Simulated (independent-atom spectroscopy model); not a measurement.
# Photoelectron survey of Ba₃Cr₂O₈

Material: Ba₃Cr₂O₈, density 5.227 g/cm³ (from a cell in the Crystallography Open Database). Simulated survey. Each area is atoms × Dirac-Hartree-Slater cross section × dipole angular factor (unpolarised light) × TPP-2M mean free path, with flat transmission and tabulated elemental binding energies, so there are no chemical shifts. The TPP-2M gap parameter is set to 0, which shortens the paths if the solid is an insulator. At this photon energy non-dipole terms are ignored and TPP-2M is extrapolated. Listed are full shells bound by more than 14 eV, with kinetic energy above 150 eV and area above 1 % of the strongest (a doublet is listed only if both partners pass the cuts on binding and kinetic energy, and then whole if its stronger partner passes 1 %); Auger lines and the 2s levels of N, O and F are left out, and shallow levels are bands in real solids.

Conditions: photon energy 5414.7 eV, 54.7° between source and analyser.

| binding energy (eV) | assignment | relative intensity |
| --- | --- | --- |
| 14.8 | Ba 5p3/2 | 3.5 |
| 17.0 | Ba 5p1/2 | 2.0 |
| 30.3 | Ba 5s | 2.6 |
| 42.2 | Cr 3p | 2.3 |
| 74.1 | Cr 3s | 3.2 |
| 89.9 | Ba 4d5/2 | 10.8 |
| 92.6 | Ba 4d3/2 | 7.8 |
| 178.6 | Ba 4p3/2 | 23.7 |
| 192.0 | Ba 4p1/2 | 13.2 |
| 253.5 | Ba 4s | 13.9 |
| 532.0 | O 1s | 22.6 |
| 574.1 | Cr 2p3/2 | 11.6 |
| 583.8 | Cr 2p1/2 | 6.1 |
| 696.0 | Cr 2s | 20.8 |
| 780.5 | Ba 3d5/2 | 55.3 |
| 795.7 | Ba 3d3/2 | 39.8 |
| 1063.0 | Ba 3p3/2 | 100.0 |
| 1137.0 | Ba 3p1/2 | 54.7 |
| 1293.0 | Ba 3s | 49.3 |
